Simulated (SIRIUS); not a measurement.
A self-consistent single point of SiO₂ (Imma, 12 atoms in the cell; from Materials Project mp-600000, lattice scaled a little) with SIRIUS.

Method: LDA (PW92), PseudoDojo 0.4 standard norm-conserving LDA (tails mended) pseudopotentials (plane waves; SIRIUS).

```yaml
crystal:
  lattice:
    - [-2.56851, 4.67692, 4.34884]
    - [2.56851, -4.67692, 4.34884]
    - [2.56851, 4.67692, -4.34884]
  atoms:
    - { symbol: Si, position: [0.92954, 0.84494, 0.08460] }
    - { symbol: Si, position: [0.07046, 0.15506, 0.91540] }
    - { symbol: Si, position: [0.26034, 0.84494, 0.41540] }
    - { symbol: Si, position: [0.73966, 0.15506, 0.58460] }
    - { symbol: O, position: [0.13069, 0.88069, 0.25000] }
    - { symbol: O, position: [0.86931, 0.11931, 0.75000] }
    - { symbol: O, position: [0.79318, 0.50000, 0.79318] }
    - { symbol: O, position: [0.20682, 0.50000, 0.20682] }
    - { symbol: O, position: [0.20682, 0.00000, 0.70682] }
    - { symbol: O, position: [0.79318, 0.00000, 0.29318] }
    - { symbol: O, position: [0.00000, 0.00000, 0.00000] }
    - { symbol: O, position: [0.50000, 0.00000, 0.50000] }
```

Reference input (self-consistent single point, DFT, LDA (PW92), plane waves, PseudoDojo 0.4 standard norm-conserving LDA (tails mended) pseudopotentials): parameters.ngridk = 4 4 4; parameters.xc_functionals = [XC_LDA_X, XC_LDA_C_PW]; parameters.gk_cutoff = 9.165 1/bohr; parameters.pw_cutoff = 18.331 1/bohr; parameters.smearing = gaussian; parameters.smearing_width = 0.0001 Ha; potentials = PseudoDojo 0.4 standard norm-conserving LDA (tails mended) pseudopotentials; parameters.electronic_structure_method = pseudopotential; parameters.num_bands = 38; parameters.num_mag_dims = 0; parameters.num_dft_iter = 100; parameters.energy_tol = 1e-07 Ha. This run's input differs from it in these lines:

```diff
@@ -16,3 +16,3 @@
     "pw_cutoff": 18.331,
-    "ngridk": [4, 4, 4],
+    "ngridk": [1, 1, 1],
     "smearing": "gaussian",
```

The program printed (abridged):

```
[find] density tolerance         : 1e-06
[find] total energy tolerance    : 1e-07
[find] iter_solver_tol (initial) : 0.01
[find] iter_solver_tol (target)  : 1e-13
[find] num_dft_iter              : 100
Charges and magnetic moments
--------------------------------------------------------------------------------
total charge          : 64.000000
[find] | SCF iteration   0 out of 100|
[diagonalize] iterative solver tolerance (occupied, empty): 0.01 0.01
[diagonalize] average number of iterations: 2
[find] Charges and magnetic moments
[find] total charge          : 64.000000
[find] Energy
[find] smearing (-TS)                 :       0.00000000
   [... lines left out ...]
[find] Charges and magnetic moments
[find] total charge          : 64.000000
[find] Energy
[find] smearing (-TS)                 :       0.00000000
[find] Total energy                   :    -149.68834195 (Ha),    -299.37668391 (Ry)
[find] Free energy (E-TS)             :    -149.68834195 (Ha),    -299.37668391 (Ry)
[find] band gap (eV)                  :       5.51081366
[find] Efermi                         :       0.07117126
[find] iteration : 26, RMS (target) : 6.6566e-07 (1.0000e-06) , energy difference (target) : -9.4929e-12 (1.0000e-07)
[find] bands are converged : true
[find] iterative solver converged : false
[find] converged after 27 SCF iterations!
[find] Charges and magnetic moments
[find] total charge          : 64.000000
[find] Energy
[find] smearing (-TS)                 :       0.00000000
[find] Total energy                   :    -149.68834195 (Ha),    -299.37668391 (Ry)
[find] Free energy (E-TS)             :    -149.68834195 (Ha),    -299.37668391 (Ry)
[find] band gap (eV)                  :       5.51081366
[find] Efermi                         :       0.07117126
[ground_state] === stress tensor components [kbar] ===
[ground_state] === stress_total ===
[ground_state]  -100.799015    0.000000    0.000000
[ground_state]     0.000000  -60.355271    0.000000
[ground_state]     0.000000    0.000000  -58.095912
[ground_state] ==== total Forces in Ha/bohr =====
   [... lines left out ...]
[ground_state] atom:    7, force:       0.0000000      0.0044247     -0.0000000
[ground_state] atom:    8, force:      -0.0000000      0.0044247      0.0000000
[ground_state] atom:    9, force:       0.0000000     -0.0044247     -0.0000000
[ground_state] atom:   10, force:       0.0000000      0.0000000      0.0000000
[ground_state] atom:   11, force:       0.0000000      0.0000000      0.0000000
```

The run converged in 27 iterations. SIRIUS prints the stress tensor with tension positive. Against the reference run the free energy goes up by 98.4 meV/atom, the pressure goes from 7.00 to 7.31 GPa and the largest force goes from 0.439 to 0.306 eV/Å.

This run is one point of a test of settings, so its values need not be converged; read them against the reference run alone. The structure comes from a collection of computed structures, made at another level of theory; the collection holds predicted forms beside known ones. Its lattice was then scaled. With one or two k-points the zone of this small cell is coarsely sampled: energies, forces and stress carry that error and can break the symmetry, so a converged loop does not mean converged values.

Cost on one core: very roughly 28 core-seconds.

The gap that the log prints is read on the run's mesh, which can miss the band edges or a crossing.

“Tails mended”: in these copies of the files the far tail of each local potential was reset to the Coulomb form.
